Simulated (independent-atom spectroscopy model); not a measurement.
Electron backscattering and penetration of Na₄BeAlSi₄ClO₁₂

Material: Na₄BeAlSi₄ClO₁₂, density 2.275 g/cm³ (from a DFT-relaxed cell). Simulated by single-scattering Monte Carlo in a thick homogeneous target (6000 tracks per energy, so values carry statistical noise): Dirac partial-wave elastic cross sections of free atoms and continuous slowing down by the Joy-Luo formula, without straggling or secondary electrons. Tracks are followed down to 3 % of the beam energy or 100 eV, whichever is larger.

Beam tilt 60° from the normal.

```
beam (keV)  backscatter coefficient  mean exit energy / beam energy  depth holding 99 % of tracks (nm)  median deposition depth (nm)  radius holding 90 % of exits (nm)
         2                     0.34                            0.66                                 68                            18                                 54
        15                     0.33                            0.69                               2000                           560                               1600
        30                     0.34                            0.69                               6900                          2000                               5400
```

Run: 1.0 s of CPU time on 1 thread of Intel(R) Xeon(R) Processor @ 2.60GHz (shared host), peak memory 0.87 GiB.
